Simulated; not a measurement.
GeSi in the 4H polytype structure at its r2SCAN geometry, run in a PAW code at 2 levels of theory. The cell comes from a prototype generator: it can be a known phase or a hypothetical one. Spin polarisation is off.

The r2SCAN input:
```yaml
crystal:
  lattice:
    - [3.9138182259, 0.0, 0.0]
    - [-1.9569091129, 3.3894660095, 0.0]
    - [0.0, 0.0, 12.8423306752]
  atoms:
    - { symbol: Ge, position: [0.0, 0.0, 0.0005116898] }
    - { symbol: Ge, position: [0.3333333333, 0.6666666667, 0.2495765794] }
    - { symbol: Ge, position: [0.0, 0.0, 0.5005116898] }
    - { symbol: Ge, position: [0.6666666667, 0.3333333333, 0.7495765794] }
    - { symbol: Si, position: [0.0, 0.0, 0.187037781] }
    - { symbol: Si, position: [0.3333333333, 0.6666666667, 0.4378739499] }
    - { symbol: Si, position: [0.0, 0.0, 0.687037781] }
    - { symbol: Si, position: [0.6666666667, 0.3333333333, 0.9378739499] }
kpoints:
  mp_grid: { grid: [12, 12, 2] }
  band_path:
    path:
      - [0.0, 0.0, 0.0]
      - [0.5, 0.0, 0.0]
      - [0.3333333333, 0.3333333333, 0.0]
      - [0.0, 0.0, 0.5]
      - [0.5, 0.0, 0.5]
      - [0.3333333333, 0.3333333333, 0.5]
      - [0.0, 0.427083, 0.138021]
    npoints: 1
hamiltonian:
  xc: r2scan
scf:
  occupations: { method: fixed }
  n_extra_bands: 6
output:
  forces: true
  stress: true
  eigenvalues: true
  write_density: true
  write_potential: true
  elf: true
  volumetric_format: npy
```

Main results, then, where recorded, the levels near the gap in eV from the Fermi energy (columns number the bands from 0), one row a point of the path (Γ, M, K, A, L, H, (0, 0.427, 0.138)):
```
Crystal: 8 atoms, lattice volume = 170.363 Å³
Symmetry: 12 space group operations
Space group: P63mc (ITA 186)
```
```
Basis set: ecut = 500 eV, 4349 PW (Γ)
k-points: 38 of 288
SCF converged after 7 iterations
Free energy (F): -19767.738917 eV
Fermi energy:    7.447665 eV
--- Forces (eV/Å), atoms counted from 1 ---
  atom   1  Ge      0.00000      0.00000      0.01143
  atom   2  Ge      0.00000      0.00000      0.00867
  atom   3  Ge      0.00000      0.00000      0.01143
  atom   4  Ge      0.00000      0.00000      0.00867
  atom   5  Si      0.00000      0.00000    -0.01113
  atom   6  Si      0.00000      0.00000    -0.00897
  atom   7  Si      0.00000      0.00000    -0.01113
  atom   8  Si      0.00000      0.00000    -0.00897
--- Stress (GPa, compression-positive) ---
       -0.066747       0.000000       0.000000
        0.000000      -0.066747       0.000000
        0.000000       0.000000       0.109468
  P = ⅓ Tr σ = -0.0080 GPa (-0.080 kbar)
```
```tsv
band_31	band_32	band_33	band_34	band_35	band_36	band_37	band_38
-0.880	-0.880	-0.142	0.000	0.000	0.981	1.470	1.842
-2.539	-2.521	-2.470	-1.888	-1.490	0.786	0.834	1.028
-3.941	-3.648	-2.838	-2.838	-2.080	1.883	2.651	2.651
-1.372	-0.346	-0.346	-0.346	-0.346	1.141	1.141	2.333
-3.040	-2.656	-2.656	-1.859	-1.859	0.964	0.964	1.947
-4.249	-2.930	-2.930	-2.576	-2.576	1.581	1.581	3.298
-2.640	-2.613	-2.291	-1.932	-1.466	0.740	1.069	1.317
```

With r2SCAN the valence top lies at Γ and the conduction bottom at k = (0, 0.427, 0.138), 0.74 eV higher; the smallest vertical gap, at Γ, is 0.98 eV.

HSE06. Against the first input these blocks differ (the band path and keys that only write files left aside):
```yaml
kpoints:
  mp_grid: { grid: [6, 6, 2] }
hamiltonian:
  xc: hse06
```

```
Basis set: ecut = 420 eV, 3355 PW (Γ)
k-points: 14 of 72
Exchange kernel: α = 0.2500, screened, ω = 0.2079 Å⁻¹, Wigner–Seitz truncation, v(0) = 1046.7053 eV·Å³, q-mesh 6×6×2
hybrid outer 1: dexx = +2.997e-2 eV, tail = 1.11e-4 eV
hybrid outer 2: dexx = +3.349e-6 eV, tail = 4.89e-8 eV, Δε = 3.22e-3 eV, ΔF = 2.66e-3 eV/Å
hybrid SCF converged: 2 outer / 13 inner (+4 warm-up)
Free energy (F): -19728.357757 eV
Fermi energy:    7.262258 eV
--- Forces (eV/Å), atoms counted from 1 ---
  atom   1  Ge      0.00000      0.00000    -0.01127
  atom   2  Ge      0.00000      0.00000      0.00806
  atom   3  Ge      0.00000      0.00000    -0.01127
  atom   4  Ge      0.00000      0.00000      0.00806
  atom   5  Si      0.00000      0.00000      0.01036
  atom   6  Si      0.00000      0.00000    -0.00714
  atom   7  Si      0.00000      0.00000      0.01036
  atom   8  Si      0.00000      0.00000    -0.00714
--- Stress (GPa, compression-positive) ---
        0.307244       0.000000       0.000000
        0.000000       0.307244       0.000000
        0.000000       0.000000       0.212817
  P = ⅓ Tr σ = 0.2758 GPa (2.758 kbar)
```
```tsv
band_31	band_32	band_33	band_34	band_35	band_36	band_37	band_38
-0.896	-0.896	-0.136	0.000	0.000	1.311	1.835	2.226
-2.635	-2.610	-2.552	-1.941	-1.538	1.108	1.169	1.350
-4.120	-3.810	-2.935	-2.935	-2.139	2.242	3.013	3.013
-1.414	-0.345	-0.345	-0.345	-0.345	1.482	1.482	2.766
-3.161	-2.740	-2.740	-1.919	-1.919	1.294	1.294	2.316
-4.448	-3.039	-3.039	-2.666	-2.666	1.926	1.926	3.716
-2.739	-2.699	-2.371	-1.984	-1.512	1.064	1.403	1.659
```

With HSE06 the valence top lies at Γ and the conduction bottom at k = (0, 0.427, 0.138), 1.06 eV higher; the smallest vertical gap, at Γ, is 1.31 eV. The mean stress, +0.3 GPa, is small, and the program warns that its thresholds are loose for a hybrid's stress.

The hybrids run on coarser meshes, which limits their stresses and small splittings of levels.

Totals of different functionals can't be compared.

The runs are scalar-relativistic, without spin-orbit coupling.

The meshes of the hybrids are coarse, so their gaps aren't converged to the digits shown.

Cost: 5 timed runs behind this (inputs of 8 atoms) took 20 s to 2 min of wall time each (median 33 s), on 2 threads of AMD EPYC 7R13 (Zen 3), plus one NVIDIA H100 GPU for one of the runs. For example: r2SCAN single point, 20 s on 2 threads; r2SCAN relaxation, 33 s on 2 threads; HSE06 single point, 2 min on one NVIDIA H100 GPU, with 2 threads. This isn't a like-for-like benchmark. The hosts were shared, and the program was a development build.
